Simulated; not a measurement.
Si in space group Cmcm (No. 63; Si on 8f, Si on 8f, Si on 8f) at seven volumes, PBEsol in a plane-wave PAW code, shape and atoms relaxed at each. One row is withheld.

```tsv
V (Å³/atom)	P (GPa)	gap on the k-mesh (eV)
19.620	9.24	0.21
20.267	5.69	0.27
20.914	2.63	0.34
21.561	0.00	0.40
22.207	?	?
22.854	-4.16	0.50
23.501	-5.79	0.55
```

Task: Fit the shown pressures and predict the withheld one.

Result: P = (3/2)B₀(x^(7/2) − x^(5/2))[1 + (3/4)(B′ − 4)(x − 1)] with x = (V₀/V)^(2/3). Least squares on the six rows gives V₀ = 21.564 Å³/atom, B₀ = 80.5 GPa, B′ = 4.13. At V = 22.207, x = 0.9806 and P = -2.23 GPa. The run itself gave -2.25 GPa.

Task: Do the same for the gap.

Result: A parabola in y = ln(V/V₀) gives E_g = 0.40 + (1.9)y + (-1)y² eV; at y = 0.0294 that is 0.45 eV. The run gave 0.45 eV.

The workflow started from a Materials Project entry (that database holds measured and hypothetical structures alike); the Crystallography Open Database copy checked does not list it. It is not the phase usual at ambient conditions (space group No. 227). The PBEsol relaxation kept the symmetry of its start; whether a distortion lowers the energy is not shown.

Potentials: the earlier of the program's two PAW sets. The files were generated under PBE; for other functionals the program regenerates the frozen cores, and for LDA and PBEsol the local potential too.
